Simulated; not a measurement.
The relaxed structure here is a generated cell of MoS2: the first start was made by a random draw of sites in a space group, and the end was not matched to a known phase here, so it may be hypothetical. Known forms of MoS2 include space group No. 160, 194.

A relaxed structure of MoS2. Space group P6/mmm (No. 191). Calculation: PBEsol (plane waves to 420 eV, PAW, scalar-relativistic).

```cif
data_Mo3S6
_chemical_formula_sum 'Mo3 S6'
_space_group_name_H-M_alt 'P 1'
_space_group_IT_number 1
_cell_length_a 5.61403
_cell_length_b 5.61403
_cell_length_c 7.41999
_cell_angle_alpha 90.000
_cell_angle_beta 90.000
_cell_angle_gamma 120.000
loop_
_space_group_symop_operation_xyz
  'x, y, z'
loop_
_atom_site_label
_atom_site_type_symbol
_atom_site_fract_x
_atom_site_fract_y
_atom_site_fract_z
_atom_site_occupancy
Mo1 Mo 0.50000 0.00000 0.00000 1
Mo2 Mo 0.00000 0.50000 0.00000 1
Mo3 Mo 0.50000 0.50000 0.00000 1
S1 S 0.00000 0.00000 0.13557 1
S2 S 0.00000 0.00000 0.86443 1
S3 S 0.33333 0.66667 0.24111 1
S4 S 0.33333 0.66667 0.75889 1
S5 S 0.66667 0.33333 0.75889 1
S6 S 0.66667 0.33333 0.24111 1
```

```json
{
  "volume_per_atom": "22.50 Å³",
  "band_gap": "no gap (metallic)",
  "Density of states at the Fermi level": "about 0.48 states/eV/atom (0.05 eV Fermi–Dirac broadening, 10×10×7 k-mesh)",
  "shortest_distances": "S–S 2.01 Å; Mo–S 2.41 Å; Mo–Mo 2.81 Å",
  "k-mesh": "10×10×7"
}
```

Band energies at high-symmetry points (eV from the Fermi level; labels of this space group; no spin-orbit coupling), from −5 eV up to 1.3 eV:

```tsv
point	energies
Γ	-4.16 -3.43 -3.43 -3.16 -3.16 -2.88 -2.21 -1.92 -1.57 -1.57 -1.42 -1.13 -1.13 0.20 0.20 0.54
M	-4.97 -4.81 -4.39 -4.37 -4.30 -3.68 -3.66 -3.66 -2.90 -2.89 -2.38 -2.17 -1.31 -0.88 -0.66 -0.29 -0.20 -0.19 0.07 0.20 0.45 1.04
K	-4.97 -4.97 -4.94 -4.94 -4.44 -4.00 -3.53 -3.43 -3.43 -3.24 -3.17 -3.17 -1.37 -1.37 -0.59 -0.56 -0.56 0.19 0.29 0.31 0.31 0.85 0.85 1.13
A	-4.51 -3.53 -3.53 -3.14 -3.14 -3.04 -2.43 -1.57 -1.57 -1.54 -1.21 -1.06 -1.06 0.20 0.20 0.54
L	-4.63 -4.35 -3.98 -3.69 -3.64 -3.62 -3.12 -2.89 -2.61 -1.95 -1.40 -1.06 -0.65 -0.42 -0.19 0.07 0.12 0.50 0.61 1.03
H	-4.70 -4.70 -4.41 -4.08 -3.52 -3.45 -3.45 -3.39 -3.39 -3.25 -1.14 -1.14 -0.71 -0.68 -0.68 0.20 0.28 0.28 0.34 1.14 1.14 1.14
```

The relaxed cell holds bonded S–S pairs (2.01 Å). No spin polarisation in the result.

The run could not lose the symmetry of its start, so the end can be a saddle point.
